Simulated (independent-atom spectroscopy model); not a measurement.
**X-ray reflectivity of Cu / ZrO₂ / MoSe₂ / MgO**

Simulated: specular X-ray reflectivity by Parratt recursion with Névot-Croce roughness and Henke factors; no beam divergence or background; θ is the grazing angle of incidence, not 2θ. Photon energy 8047.8 eV; layers from the top.

```
layer  density (g/cm³)  thickness (nm)  roughness of its top (nm)
   Cu             8.69            22.8                       0.82
 ZrO₂             5.03            2.22                       0.16
MoSe₂             6.36            4.82                       0.62
  MgO             3.58       substrate                       0.38
```

(θ (°), log₁₀ R): (0.080, 0.00), (0.110, -0.01), (0.140, -0.01), (0.170, -0.01), (0.200, -0.01), (0.230, -0.01), (0.260, -0.02), (0.290, -0.02), (0.320, -0.03), (0.350, -0.04), (0.380, -0.09), (0.410, -0.38), (0.440, -1.09), (0.470, -1.11), (0.500, -1.11), (0.530, -1.37), (0.560, -2.18), (0.590, -1.93), (0.620, -1.55), (0.650, -1.64), (0.680, -2.21), (0.710, -3.66), (0.740, -2.25), (0.770, -2.02), (0.800, -2.19), (0.830, -2.76), (0.860, -4.01), (0.890, -2.98), (0.920, -2.72), (0.950, -2.78), (0.980, -3.00), (1.010, -3.34), (1.040, -3.90), (1.070, -4.05), (1.100, -3.42), (1.130, -3.15), (1.160, -3.15), (1.190, -3.46), (1.220, -4.31), (1.250, -4.00)

The reflectivity stays below one half from 0.41° on. Away from its ends the grid shows 5 minima deeper than 0.02 in log₁₀ R, and log₁₀ R is -4.0 at 1.25°.
